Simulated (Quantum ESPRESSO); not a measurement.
**Band energies of GaAlN₂ at -1 % biaxial strain**

```
CELL_PARAMETERS angstrom
      3.11518     0.00000     0.00000
     -1.55759     2.69783     0.00000
      0.00000     0.00000     5.12410
ATOMIC_POSITIONS crystal
  N  0.66667 0.33333 0.11374
  N  0.00000 0.00000 0.62859
  Al 0.00000 0.00000 0.99833
  Ga 0.66667 0.33333 0.49574
```

norm-conserving PBE (stringent potentials; Quantum ESPRESSO, 114 Ry, no spin-orbit coupling); path ΓMKΓALHA,LM,KH; energies in eV from the valence-band maximum.

| k (1/Å) | point | band 13 | band 14 | band 15 | band 16 | band 17 | band 18 | band 19 | band 20 |
|---|---|---|---|---|---|---|---|---|---|
| 0.00 | Γ | -1.11 | -1.11 | -0.24 | 0.00 | 0.00 | 2.94 | 5.78 | 9.66 |
| 0.32 |  | -2.16 | -1.37 | -1.23 | -0.34 | -0.17 | 3.98 | 6.64 | 8.97 |
| 0.64 |  | -4.14 | -3.03 | -1.93 | -0.85 | -0.54 | 5.30 | 6.68 | 7.68 |
| 0.95 |  | -4.62 | -4.22 | -2.37 | -1.78 | -0.84 | 5.45 | 5.97 | 6.89 |
| 1.16 | M | -4.77 | -3.95 | -2.46 | -2.19 | -0.91 | 5.26 | 5.87 | 6.84 |
| 1.28 |  | -4.75 | -3.93 | -2.61 | -2.19 | -1.04 | 5.36 | 5.97 | 6.92 |
| 1.72 |  | -4.92 | -4.10 | -3.18 | -2.63 | -2.54 | 4.95 | 8.20 | 8.29 |
| 1.84 | K | -5.18 | -4.13 | -2.98 | -2.73 | -2.73 | 4.88 | 8.37 | 8.39 |
| 2.04 |  | -4.92 | -3.86 | -3.55 | -2.44 | -2.21 | 5.13 | 7.98 | 8.21 |
| 2.35 |  | -4.31 | -4.29 | -2.70 | -1.53 | -1.26 | 6.23 | 6.67 | 8.00 |
| 2.66 |  | -3.13 | -2.71 | -1.60 | -0.68 | -0.53 | 4.98 | 7.55 | 8.01 |
| 3.08 |  | -1.24 | -1.14 | -0.28 | -0.15 | -0.02 | 3.10 | 5.89 | 9.59 |
| 3.18 | Γ | -1.11 | -1.11 | -0.24 | 0.00 | 0.00 | 2.94 | 5.78 | 9.66 |
| 3.43 |  | -1.14 | -1.05 | -1.05 | -0.06 | -0.06 | 3.69 | 5.84 | 9.43 |
| 3.79 | A | -3.25 | -0.93 | -0.93 | -0.19 | -0.19 | 5.05 | 5.76 | 9.02 |
| 4.11 |  | -3.33 | -1.59 | -1.11 | -1.08 | -0.48 | 5.64 | 6.31 | 8.34 |
| 4.54 |  | -4.80 | -2.21 | -1.85 | -1.61 | -1.27 | 5.27 | 5.61 | 8.19 |
| 4.85 |  | -5.74 | -2.09 | -1.86 | -1.61 | -1.59 | 4.55 | 5.12 | 7.91 |
| 4.96 | L | -5.82 | -2.07 | -1.88 | -1.64 | -1.57 | 4.50 | 5.08 | 7.88 |
| 5.18 |  | -5.69 | -2.59 | -2.52 | -1.60 | -1.40 | 4.93 | 5.54 | 8.11 |
| 5.52 |  | -5.14 | -4.10 | -3.90 | -1.43 | -1.26 | 6.23 | 6.91 | 7.26 |
| 5.63 | H | -5.03 | -4.29 | -4.04 | -1.42 | -1.25 | 6.56 | 6.87 | 7.27 |
| 5.90 |  | -5.19 | -3.60 | -3.46 | -1.54 | -1.34 | 5.94 | 6.49 | 7.88 |
| 6.17 |  | -4.77 | -2.57 | -2.41 | -1.77 | -1.58 | 5.85 | 6.21 | 8.61 |
| 6.44 |  | -3.82 | -2.03 | -1.76 | -1.50 | -1.14 | 5.96 | 6.46 | 8.15 |
| 6.71 |  | -3.29 | -1.43 | -1.07 | -0.86 | -0.43 | 5.53 | 6.21 | 8.58 |
| 6.98 | A | -3.25 | -0.93 | -0.93 | -0.19 | -0.19 | 5.05 | 5.76 | 9.02 |
| 6.98 | L | -5.82 | -2.07 | -1.88 | -1.64 | -1.57 | 4.50 | 5.08 | 7.88 |
| 7.28 |  | -5.34 | -3.12 | -2.27 | -1.64 | -1.17 | 4.52 | 5.69 | 7.75 |
| 7.59 | M | -4.77 | -3.95 | -2.46 | -2.19 | -0.91 | 5.26 | 5.87 | 6.84 |
| 7.59 | K | -5.18 | -4.13 | -2.98 | -2.73 | -2.73 | 4.88 | 8.37 | 8.39 |
| 7.79 |  | -5.06 | -4.45 | -2.96 | -2.50 | -2.32 | 5.25 | 7.96 | 8.29 |
| 8.20 | H | -5.03 | -4.29 | -4.04 | -1.42 | -1.25 | 6.56 | 6.87 | 7.27 |

The PBE gap is direct, 2.94 eV at Γ.

Spin-orbit splittings are left out.

Geometry strained from the cell relaxed with PBEsol, atoms relaxed again.

The structure is a Materials Project entry; no match was found in the copy of COD used, and its stability was not checked.
